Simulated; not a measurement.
Polymorphs of BeS, each relaxed with plane-wave PAW LDA:

A: Pnma
a = 5.8095 Å, b = 3.4447 Å, c = 5.9086 Å, α = 90.00°, β = 90.00°, γ = 90.00°

```json
[
 {"atom": "Be", "site": "4c", "symmetry": ".m.", "x": "0.1438", "y": "0.2500", "z": "0.4040"},
 {"atom": "S", "site": "4c", "symmetry": ".m.", "x": "0.2781", "y": "0.2500", "z": "0.0820"}
]
```

B: P6_422
a = 3.3991 Å, b = 3.3991 Å, c = 7.6728 Å, α = 90.00°, β = 90.00°, γ = 120.00°

```csv
atom,site,symmetry,x,y,z
Be,3c,222,0.5000,0.0000,0.0000
S,3d,222,0.5000,0.0000,0.5000
```

Question: Put the candidates in order of energy per atom at 0 K, lowest first, for LDA.

Answer: A (+0 meV/atom), B (+170 meV/atom)

Question: Give each one's gap.

Answer: A 3.45 eV; B 2.42 eV.

Typed or built starts, not in the databases checked: A; B. Both are hypothetical three-dimensional networks of fourfold-coordinated atoms; the zincblende ground state of BeS is not among them. All cells were relaxed under the symmetry of their starts (and spin orders); stability against distortions was not tested throughout.

Energies hold the estimated change up to a 700 eV cutoff; steps of a few meV lie near the error of the meshes.

Potentials: the later of the program's two PAW sets.
